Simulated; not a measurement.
SrZr2O5:
```
CELL_PARAMETERS angstrom
      4.10239     0.00000     0.00000
      0.00000     4.10239     0.00000
      0.00000     0.00000    34.00000
ATOMIC_POSITIONS crystal
  Zr 0.00000 0.00000 0.44171
  O  0.50000 0.00000 0.44227
  O  0.00000 0.50000 0.44227
  Sr 0.50000 0.50000 0.50000
  O  0.00000 0.00000 0.50000
  Zr 0.00000 0.00000 0.55829
  O  0.50000 0.00000 0.55773
  O  0.00000 0.50000 0.55773
```
The layer is periodic in x and y and isolated along z.

Relaxed with r²SCAN+D4. Special points in fractions of this cell's reciprocal vectors: M (0.500, 0.500, 0.000); Γ (0.000, 0.000, 0.000); X (0.000, 0.500, 0.000).

### Question
List the band energies nearest the valence-band maximum at these points for DFT-r²SCAN+D4 with PAW potentials.

### Answer
In eV from the valence-band maximum; about four levels below and three above (degenerate sets whole), none deeper than 8.9 eV; … stands for higher levels left out; points with the same levels are listed once.

```csv
k,below,above
M,-1.12 -1.12 -0.06 0.00,…
Γ,-0.65 -0.65 -0.60 -0.60,3.18 3.31 3.31
X,-1.46 -1.14 -1.00 -0.91,3.51 4.23 …
```

Space group P4/mmm (perovskite (001) sheet AB2X5). The layer was typed in or built on a layer type; whether it exists free-standing was not checked. Symmetry was held in the r²SCAN+D4 relaxation; its stability against distortions is not shown here. The run is not spin-polarised. Spin–orbit coupling is left out wherever it is not named.

Potentials: the later of the program's two PAW sets.
